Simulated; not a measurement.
The end point of a relaxation of Zr3Si. Space group P6₃/mmc (No. 194), AFLOW prototype A3B_hP8_194_h_c (D0_19, as in Ni3Sn). Computed with r2SCAN (plane waves to 500 eV, PAW, scalar-relativistic).

```cif
data_Si2Zr6
_chemical_formula_sum 'Zr6 Si2'
_space_group_name_H-M_alt 'P 1'
_space_group_IT_number 1
_cell_length_a 6.10225
_cell_length_b 6.10225
_cell_length_c 4.94005
_cell_angle_alpha 90.000
_cell_angle_beta 90.000
_cell_angle_gamma 120.000
loop_
_space_group_symop_operation_xyz
  'x, y, z'
loop_
_atom_site_label
_atom_site_type_symbol
_atom_site_fract_x
_atom_site_fract_y
_atom_site_fract_z
_atom_site_occupancy
Zr1 Zr 0.82722 0.65445 0.25000 1
Zr2 Zr 0.17278 0.82722 0.75000 1
Zr3 Zr 0.34555 0.17278 0.25000 1
Zr4 Zr 0.17278 0.34555 0.75000 1
Zr5 Zr 0.82722 0.17278 0.25000 1
Zr6 Zr 0.65445 0.82722 0.75000 1
Si1 Si 0.33333 0.66667 0.25000 1
Si2 Si 0.66667 0.33333 0.75000 1
```

For Zr3Si, the volume per atom comes out as 19.91 Å³. The band gap is zero (metallic). The density of states at the Fermi level is about 0.66 states/eV/atom (0.05 eV Fermi–Dirac broadening, 9×9×10 k-mesh) and the shortest distances comes out as Zr–Zr 2.94 Å; Si–Zr 3.00 Å. The k-mesh comes out as 9×9×10.

No spin polarisation in the result.

The run could not lower the symmetry of its start; a shaken copy of this end point relaxes with r2SCAN to Cmcm (No. 63), 0.02 eV/atom lower.

The first start was generated by placing the elements on the sites of a structure type. Materials Project lists a structure of Zr3Si in the same space group, P6₃/mmc (No. 194); the sites were not compared with it, nor with measured phases.
